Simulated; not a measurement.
**ThPb$_{3}$, a database entry at a rescaled volume**

```
Th Pb
1.0
     4.91451    0.00000    0.00000
     0.00000    4.91451    0.00000
     0.00000    0.00000    4.91451
Th Pb
1 3
Direct
  0.00000 0.00000 0.00000
  0.00000 0.50000 0.50000
  0.50000 0.00000 0.50000
  0.50000 0.50000 0.00000
```

Method: r2SCAN, with U_eff = 2.54 eV on Th f (all-electron-ortho-atomic projectors), no spin polarisation; PAW, plane waves to 500 eV, 7×7×7 Γ-centred mesh, fermi-dirac occupations (width 0.1 eV), atoms fixed.

Problem. Give the Bader charges.

Solution. Bader charges in e: Th +1.54, Pb -0.51. In the mean Th gives up most and Pb takes most.

Problem. Describe some of the short contacts.

Solution. Th–Pb at 3.48 Å: least valence density 0.16 e/Å³ and ELF 0.26 there. Pb–Pb at 3.48 Å: least valence density 0.14 e/Å³ and ELF 0.24 there. These are pseudo-fields; inside the PAW spheres they differ from the all-electron ones.

Problem. What does the stress say?

Solution. The pressure is 0.2 GPa (compression positive), so with the atoms held at these fractions the cell is close to zero pressure.

Problem. Metal or insulator?

Solution. It is a metal, with about 3 states/eV a cell as the mean within 0.25 eV of the Fermi level, mostly Pb p (49 %), Th d (26 %) and Th f (13 %).

Origin: a database entry at a rescaled volume. Caveats: a Hubbard term without moments, so a magnetic state may lie lower.

Timing: the run behind this (4 atoms in its input) needed 22 s of wall time on one thread (processor not recorded). The program was a development build.
